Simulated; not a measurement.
SnO$_{2}$:
Space group P4₂/mnm (No. 136); a = b = 4.7695 Å, c = 3.2117 Å, α = β = γ = 90.00°

```tsv
atom	site	symmetry	x	y	z
Sn	2a	m.mm	0.0000	0.0000	0.0000
O	4f	m.2m	0.3063	0.3063	0.0000
```

Relaxed at zero pressure with plane-wave PAW PBEsol.

Question: The volume is raised by 6 % and shape and atoms relax at that volume. What pressure results, and how do the axes share the change?

Answer: -9.2 GPa; a 2.5 %, b 2.5 %, c 0.9 %; the energy rises by 22 meV/atom.

Question: The gap sampled on the k-mesh is 0.92 eV before. And after?

Answer: 0.39 eV.

Question: Give the new structure.

Answer: 
Space group P4₂/mnm (No. 136); a = b = 4.889 Å, c = 3.240 Å, α = β = γ = 90.00°

```tsv
atom	site	symmetry	x	y	z
Sn	2a	m.mm	0.0000	0.0000	0.0000
O	4f	m.2m	0.3078	0.3078	0.0000
```

The phase is kept; no other phase was compared at this pressure.

Space group P4_2/mnm (rutile). Symmetry was held in the PBEsol relaxation. Spin–orbit coupling is left out wherever it is not named.

Potentials: the later of the program's two PAW sets.
